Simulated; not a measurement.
With the unnamed program at the PBEsol level (PAW), LiTaO$_{3}$ in the tetragonal phase (P4mm; Ta on 1b, Li on 1a, O on 1b, O on 2c) relaxes to a = 3.920 Å, c = 3.999 Å. Against the elements it lies at -2.65 eV/atom, with no fitted shifts.

The Kohn–Sham gap is 2.21 eV (indirect). The valence maximum lies at R and the conduction minimum at Γ. Gap from PBEsol with spin–orbit coupling: 2.19 eV. The electron mass is 0.31, 0.31, 14 mₑ (principal values).

The relaxed-ion elastic constants in GPa are C11 = 353, C12 = 45.2, C13 = 98.9, C33 = 240, C44 = 46.4, C66 = 98.1. The elastic constants imply a Debye temperature near 500 K. Perturbation theory gives ε∞ = 4.55 (xx = yy), 4.36 (zz). Letting the ions move raises it to ε0 = 39.0 (xx = yy), 15.0 (zz). Born charges are Ta +7.33, Li +1.08, O -2.90 to -2.60 e. Without the LO–TO term the highest mode at Γ lies at 692 cm^-1.

The start of the workflow was typed in or built on a structure type; neither database checked (COD, Materials Project) lists it. It is not the phase usual at ambient conditions (space group No. 161). Symmetry was held in the PBEsol relaxation; of distortions, only those at the zone centre were tested. The run is not spin-polarised. The references are the lowest solids computed at this level, not always the standard phases (solids in place of the gases). Scalar-relativistic: spin–orbit coupling is off unless named, which matters more the heavier the elements.

Potentials: the earlier of the program's two PAW sets. The files were generated under PBE; for other functionals the program regenerates the frozen cores, and for LDA and PBEsol the local potential too.
